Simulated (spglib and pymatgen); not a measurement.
**AgRhO2 structure problem**

```cif
data_Ag3O6Rh3
_chemical_formula_sum 'Ag3 Rh3 O6'
_space_group_name_H-M_alt 'R-3m :H'
_space_group_IT_number 166
_space_group_name_Hall '-R 3 2"'
_cell_length_a 3.11844
_cell_length_b 3.11844
_cell_length_c 18.99937
_cell_angle_alpha 90.000
_cell_angle_beta 90.000
_cell_angle_gamma 120.000
loop_
_atom_site_label
_atom_site_type_symbol
_atom_site_symmetry_multiplicity
_atom_site_Wyckoff_symbol
_atom_site_fract_x
_atom_site_fract_y
_atom_site_fract_z
_atom_site_occupancy
Ag1 Ag 3 a 0.00000 0.00000 0.00000 1
Rh1 Rh 3 b 0.00000 0.00000 0.50000 1
O1 O 6 c 0.00000 0.00000 0.11302 1
```

Problem. List the strongest reflections for Co Kα radiation (λ = 1.79026 Å).

Solution. Simulated powder pattern, Co Kα, λ = 1.79026 Å (kinematic, ideal powder, no thermal factors, no anomalous dispersion; the 30 strongest lines at most, above 1 %, up to 2θ = 90°):

```json
[
 {"2θ (°)": "16.25", "I/Imax (%)": "1.3", "hkl": "(0003)"},
 {"2θ (°)": "32.84", "I/Imax (%)": "48", "hkl": "(0006)"},
 {"2θ (°)": "39.12", "I/Imax (%)": "2.2", "hkl": "(1 0 -1 1)"},
 {"2θ (°)": "40.31", "I/Imax (%)": "100", "hkl": "(0 1 -1 2)"},
 {"2θ (°)": "44.83", "I/Imax (%)": "52", "hkl": "(1 0 -1 4)"},
 {"2θ (°)": "60.25", "I/Imax (%)": "36", "hkl": "(0 1 -1 8)"},
 {"2θ (°)": "68.86", "I/Imax (%)": "5.5", "hkl": "(0 0 0 12)"},
 {"2θ (°)": "70.07", "I/Imax (%)": "23", "hkl": "(1 1 -2 0)"},
 {"2θ (°)": "70.35", "I/Imax (%)": "21", "hkl": "(1 0 -1 10)"},
 {"2θ (°)": "79.57", "I/Imax (%)": "23", "hkl": "(1 1 -2 6)"},
 {"2θ (°)": "84.07", "I/Imax (%)": "12", "hkl": "(2 0 -2 2)"},
 {"2θ (°)": "87.13", "I/Imax (%)": "8.4", "hkl": "(0 2 -2 4)"}
]
```

Structure: Materials Project mp-1018033, relaxed with DFT. By spglib and pymatgen, symprec 0.01 Å.
